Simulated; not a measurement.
Given:

SiGe:
```yaml
crystal:
  lattice:
    - [3.19729, 0.00000, 0.00000]
    - [0.00000, 3.19729, 0.00000]
    - [0.00000, 0.00000, 3.19729]
  atoms:
    - { symbol: Ge, position: [0.00000, 0.00000, 0.00000] }
    - { symbol: Si, position: [0.50000, 0.50000, 0.50000] }
```

This is the PBEsol-relaxed structure.

Q: All from plane-wave PAW PBEsol, unless another level is named. Estimate the bulk modulus (Birch–Murnaghan fit).

A: 85.1 GPa.

Q: And the highest zone-centre frequency?

A: 147 cm⁻¹.

Space group Pm-3m (CsCl type). The cell is a constructed one: a structure type filled with these elements; neither database checked (COD, Materials Project) lists it. Whether it is the stable phase at ambient conditions was not checked. Symmetry was held in the PBEsol relaxation. At this level the phase is mechanically unstable. As this level gives no gap, phonon frequencies hold no LO–TO term and depend on the k-mesh and smearing (Fermi–Dirac, 0.1 eV here). On the denser mesh and wider smearing of the elastic run this cell carries a stress of 0.3 GPa.

Potentials: the earlier of the program's two PAW sets. The files were generated under PBE; for other functionals the program regenerates the frozen cores, and for LDA and PBEsol the local potential too.
